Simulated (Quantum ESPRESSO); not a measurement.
```
SnF4
1.0
    4.11907     0.00000     0.00000
    0.00000     4.11907     0.00000
    0.00000     0.00000    16.80000
F Sn
4 1
Direct
  0.00000   0.00000   0.11175
  0.50000   0.00000   0.00000
  0.00000   0.50000   0.00000
  0.00000   0.00000   0.88825
  0.00000   0.00000   0.00000
```

The layer was cut from Materials Project entry mp-2706 and relaxed with PBEsol in a cell 16.8 Å high, with the Coulomb interaction truncated along z.

Task: What does norm-conserving PBEsol (Quantum ESPRESSO, 84 Ry, with spin-orbit coupling) give for the electronic structure near the Fermi level?

Result: The PBEsol gap is indirect, 4.11 eV, from M to Γ; the smallest direct gap is 4.29 eV. The valence-band maximum lies 10.63 eV below the vacuum level. 

This is a model layer cut from the bulk structure; whether it is stable on its own was not checked.
